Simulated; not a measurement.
MgGa$_{2}$O$_{4}$:
Space group Fd-3m, origin choice 1 (No. 227); a = 8.449 Å, b = 8.449 Å, c = 8.449 Å, α = 90.00°, β = 90.00°, γ = 90.00°

```json
[
 {"atom": "Ga", "site": "16c", "symmetry": ".-3m", "x": "0.1250", "y": "0.1250", "z": "0.1250"},
 {"atom": "Mg", "site": "8b", "symmetry": "-43m", "x": "0.5000", "y": "0.5000", "z": "0.5000"},
 {"atom": "O", "site": "32e", "symmetry": ".3m", "x": "0.3639", "y": "0.3639", "z": "0.3639"}
]
```
(The calculation used a cell of 14 atoms; values per cell refer to that cell.)

Relaxed with PBE. PBE (plane waves, PAW) gives a gap of 3.13 eV.

Question: What gap does HSE06 give on the same cell (PAW)?

Answer: 4.78 eV, 1.65 eV more. The hybrid was solved on a coarser mesh and at special points; the gap given is the minimum over both.

```
k  v1 PBE  c1 PBE    v1 HSE06    c1 HSE06
-  ------  ------  ----------  ----------
Γ    0.00    3.13        0.00        4.78
X   -0.11    6.35  (withheld)  (withheld)
L   -0.07    5.58  (withheld)  (withheld)
W   -0.27    6.65  (withheld)  (withheld)
K   -0.07    6.39  (withheld)  (withheld)
```

Question: Top valence (v1) and lowest conduction level (c1) in eV from each method's valence maximum (which need not be a listed point): supply the withheld HSE06 values.

Answer: 
- W, v1 HSE06: -0.29
- W, c1 HSE06: 8.60
- X, v1 HSE06: -0.12
- X, c1 HSE06: 8.22
- L, v1 HSE06: -0.07
- L, c1 HSE06: 7.39
- K, v1 HSE06: -0.07
- K, c1 HSE06: 8.30

Cost on shared cores: the PBE run (SCF on a 6×6×6 mesh, then bands and DOS) roughly 2.4 core-minutes, the HSE06 run (SCF on 4×4×4, then a few points) about 14 core-minutes (a rough figure); the tasks are unlike.

The cell was relaxed with PBE under the symmetry of its start. Spin–orbit coupling is left out wherever it is not named.

Potentials: the later of the program's two PAW sets.
